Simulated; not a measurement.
GaP:
```yaml
crystal:
  lattice:
    - [3.16224, 0.00000, 0.00000]
    - [0.00000, 3.16224, 0.00000]
    - [0.00000, 0.00000, 3.16224]
  atoms:
    - { symbol: Ga, position: [0.00000, 0.00000, 0.00000] }
    - { symbol: P, position: [0.50000, 0.50000, 0.50000] }
```

This is the PBEsol-relaxed structure.

**Question.** All from PBEsol in a plane-wave PAW code, unless another level is named. Give the bulk modulus (Birch–Murnaghan fit).

**Answer.** 84.9 GPa.

**Question.** Next, the highest zone-centre frequency?

**Answer.** 15.0 meV.

**Question.** And the elastic constants (relaxed ions, GPa)?

**Answer.** C11 = 77.5, C12 = 87.0, C44 = 12.3.

Space group Pm-3m (CsCl type). A made-up cell: these elements were put on the sites of a structure type; neither database checked (COD, Materials Project) lists it. It is not the phase usual at ambient conditions (space group No. 216). The PBEsol relaxation kept the symmetry of its start. At this level the phase is mechanically unstable. As this level gives no gap, shear constants depend on the k-mesh and smearing (Fermi–Dirac, 0.1 eV here). Spin–orbit coupling is left out wherever it is not named.

Potentials: the earlier of the program's two PAW sets. The files were generated under PBE; for other functionals the program regenerates the frozen cores, and for LDA and PBEsol the local potential too.
